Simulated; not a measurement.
Here is the system:

CsCdBr₃:
```cif
data_Br6Cd2Cs2
_chemical_formula_sum 'Cs2 Cd2 Br6'
_space_group_name_H-M_alt 'P63/mmc'
_space_group_IT_number 194
_space_group_name_Hall '-P 6c 2c'
_cell_length_a 7.42288
_cell_length_b 7.42288
_cell_length_c 6.52306
_cell_angle_alpha 90.000
_cell_angle_beta 90.000
_cell_angle_gamma 120.000
loop_
_atom_site_label
_atom_site_type_symbol
_atom_site_symmetry_multiplicity
_atom_site_Wyckoff_symbol
_atom_site_fract_x
_atom_site_fract_y
_atom_site_fract_z
_atom_site_occupancy
Cs1 Cs 2 d 0.66667 0.33333 0.25000 1
Cd1 Cd 2 a 0.00000 0.00000 0.00000 1
Br1 Br 6 h 0.17032 0.34064 0.25000 1
```

This is the LDA-relaxed structure.

Q: All from LDA (plane waves, PAW), unless another level is named. Give the electronic dielectric constant ε∞ (DFPT).

A: 3.83 (xx = yy), 3.91 (zz).

Q: Predict the static dielectric constant ε0 (ions relaxed, cell fixed).

A: 7.80 (xx = yy), 13.6 (zz).

Q: Give the Born charges (a third of the trace).

A: Cs +1.44, Cd +2.26, Br -1.23 e.

Space group P6_3/mmc. The workflow started from a Materials Project entry (that database holds measured and hypothetical structures alike); the Crystallography Open Database files this formula in space group No. 194, but the cells were not matched. Whether it is the stable phase at ambient conditions was not checked. Symmetry was held in the LDA relaxation; phonons on a 2×2×2 q-mesh show no instability at Γ, but one slightly imaginary mode at M (2.9i cm⁻¹), which may be numerical noise or a weak instability. Scalar-relativistic: spin–orbit coupling is off unless named, which matters more the heavier the elements.

Potentials: the later of the program's two PAW sets.
